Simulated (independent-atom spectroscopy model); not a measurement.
X-ray reflectivity of CeO₂ / GaN

Calculated: specular X-ray reflectivity by Parratt recursion with Névot-Croce roughness and Henke factors; no beam divergence or background; θ is the grazing angle of incidence, not 2θ. Photon energy 8047.8 eV; layers from the top.

```tsv
layer	density (g/cm³)	thickness (nm)	roughness of its top (nm)
CeO₂	6.2	41.2	0.49
GaN	6.15	substrate	0.84
```

| θ (°) | log₁₀ R |
| --- | --- |
| 0.07 | -0.03 |
| 0.09 | -0.03 |
| 0.11 | -0.04 |
| 0.13 | -0.05 |
| 0.15 | -0.06 |
| 0.17 | -0.07 |
| 0.19 | -0.09 |
| 0.21 | -0.10 |
| 0.23 | -0.12 |
| 0.25 | -0.14 |
| 0.27 | -0.17 |
| 0.29 | -0.21 |
| 0.31 | -0.29 |
| 0.33 | -0.43 |
| 0.35 | -0.66 |
| 0.37 | -0.86 |
| 0.39 | -1.03 |
| 0.41 | -1.23 |
| 0.43 | -1.32 |
| 0.45 | -1.42 |
| 0.47 | -1.59 |
| 0.49 | -1.70 |
| 0.51 | -1.74 |
| 0.53 | -1.82 |
| 0.55 | -1.96 |
| 0.57 | -2.07 |
| 0.59 | -2.09 |
| 0.61 | -2.13 |
| 0.63 | -2.24 |
| 0.65 | -2.37 |
| 0.67 | -2.41 |
| 0.69 | -2.42 |
| 0.71 | -2.47 |
| 0.73 | -2.59 |
| 0.75 | -2.68 |
| 0.77 | -2.70 |
| 0.79 | -2.70 |
| 0.81 | -2.76 |
| 0.83 | -2.87 |
| 0.85 | -2.95 |
| 0.87 | -2.96 |
| 0.89 | -2.96 |
| 0.91 | -3.02 |
| 0.93 | -3.13 |
| 0.95 | -3.20 |
| 0.97 | -3.20 |
| 0.99 | -3.20 |
| 1.01 | -3.26 |
| 1.03 | -3.35 |
| 1.05 | -3.42 |

The reflectivity stays below one half from 0.33° on. Away from its ends the grid shows no minima deeper than 0.02 in log₁₀ R, and log₁₀ R is -3.4 at 1.05°.
